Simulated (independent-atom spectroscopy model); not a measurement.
# Simulated characterisation of CsB₃H₈

Density 1.794 g/cm³ (from a DFT-relaxed cell); formula mass 173 g/mol; mass fractions Cs 76.6 %, B 18.7 %, H 4.7 %.

**Ion backscattering.** Simulated ion backscattering from a thin film (Rutherford cross sections with L'Ecuyer screening, mean atomic weights, no energy loss or resonances); ideal resolution, and atoms about as light as the ion give no peak.

Conditions: 1 MeV ⁴He ions, scattering angle 165°.

```
energy (keV)  assignment  relative intensity  kinematic factor  cross section (b/sr)
         217           B                 1.9            0.2166                 0.101
         888          Cs               100.0            0.8883                  15.9
```

**Neutron scattering length density.** Computed from tabulated neutron scattering lengths and cross sections; absorption goes as the wavelength, and magnetic scattering is left out.

Wavelength 1 Å, hydrogen as the natural mixture.

```
Scattering length density                                : -0.536 × 10⁻⁶ Å⁻²
Critical q                                               : none (negative SLD)
Absorption coefficient                                   : 8.08 cm⁻¹
Incoherent coefficient                                   : 4.03 cm⁻¹
N × coherent cross section (no crystal structure)        : 0.177 cm⁻¹
1/e length, absorption and incoherent                    : 0.825 mm
X-ray scattering length density at Cu Kα (rₑNΣf₁, Henke) : 13.6 × 10⁻⁶ Å⁻²
```
